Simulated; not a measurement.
SrMoO4:
```
SrMoO4
1.0
   -2.70563     2.70563     5.99234
    2.70563    -2.70563     5.99234
    2.70563     2.70563    -5.99234
Sr Mo O
2 2 8
Direct
  0.00000   0.00000   0.00000
  0.75000   0.25000   0.50000
  0.50000   0.50000   0.00000
  0.25000   0.75000   0.50000
  0.03056   0.43219   0.12582
  0.18219   0.55637   0.90162
  0.30637   0.90475   0.87418
  0.65475   0.28056   0.09838
  0.71944   0.81781   0.37418
  0.56781   0.69363   0.59838
  0.44363   0.34525   0.62582
  0.09525   0.96944   0.40162
```

Relaxed with r²SCAN. Special points in fractions of this cell's reciprocal vectors: Γ (0.000, 0.000, 0.000); X (0.000, 0.000, 0.500); P (0.250, 0.250, 0.250); N (0.000, 0.500, 0.000); M (0.500, 0.500, -0.500); S (0.301, 0.699, -0.301); S0 (-0.301, 0.301, 0.301); R (-0.102, 0.102, 0.500); G (0.500, 0.500, -0.102).

**Question.** List the band energies nearest the valence-band maximum at these points for plane-wave PAW r²SCAN.

**Answer.** In eV from the valence-band maximum; about four levels below and three above (degenerate sets whole), none deeper than 8.9 eV; points with the same levels are listed once.

```json
[
 {"k": "Γ", "below": "-0.70 -0.29 0.00 0.00", "above": "4.16 4.47 4.76"},
 {"k": "X", "below": "-0.45 -0.45 -0.37 -0.37", "above": "4.42 4.42 4.86 4.86"},
 {"k": "P", "below": "-0.42 -0.42 -0.40 -0.40", "above": "4.42 4.42 4.86 4.86"},
 {"k": "N", "below": "-0.50 -0.46 -0.26 -0.19", "above": "4.49 4.61 4.67"},
 {"k": "M", "below": "-0.37 -0.37 -0.07 -0.07", "above": "4.32 4.32 4.53 4.53"},
 {"k": "S", "below": "-0.50 -0.50 -0.39 -0.23 -0.12", "above": "4.52 4.54 4.67"},
 {"k": "R", "below": "-0.49 -0.40 -0.31 -0.31", "above": "4.38 4.53 4.81"}
]
```

Space group I4_1/a. The first step of the workflow began from a Materials Project structure, measured or hypothetical; the Crystallography Open Database files this formula in space group No. 88, but the cells were not matched. Its standing as an ambient phase is unchecked. Symmetry was held in the r²SCAN relaxation; whether a distortion lowers the energy is not shown. The run is not spin-polarised. No Hubbard U is applied. Spin–orbit coupling is left out wherever it is not named.

Potentials: the later of the program's two PAW sets.
